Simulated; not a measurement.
CsCl:
```
CsCl
1.0
    4.06859     0.00000     0.00000
    0.00000     4.06859     0.00000
    0.00000     0.00000     4.06859
Cs Cl
1 1
Direct
  0.00000   0.00000   0.00000
  0.50000   0.50000   0.50000
```

Relaxed with PBEsol.

Problem. Give the optical modes at the zone centre with their infrared activity from DFPT, the unnamed program at the PBEsol level (PAW).

Solution. Transverse frequencies, without the LO–TO term; a row sums one degenerate level.

| ω (cm⁻¹) | degeneracy | IR ((D/Å)²/amu) | activity | symmetry |
|---|---|---|---|---|
| 93 | 3 | 4.45 | IR | T1u |

Problem. How high does the top mode go among those that the LO–TO term moves?

Solution. 156 cm⁻¹ for q along x.

Space group Pm-3m (CsCl type). Symmetry was held in the PBEsol relaxation. Spin–orbit coupling is left out wherever it is not named.

Potentials: the earlier of the program's two PAW sets. The files were generated under PBE; for other functionals the program regenerates the frozen cores, and for LDA and PBEsol the local potential too.
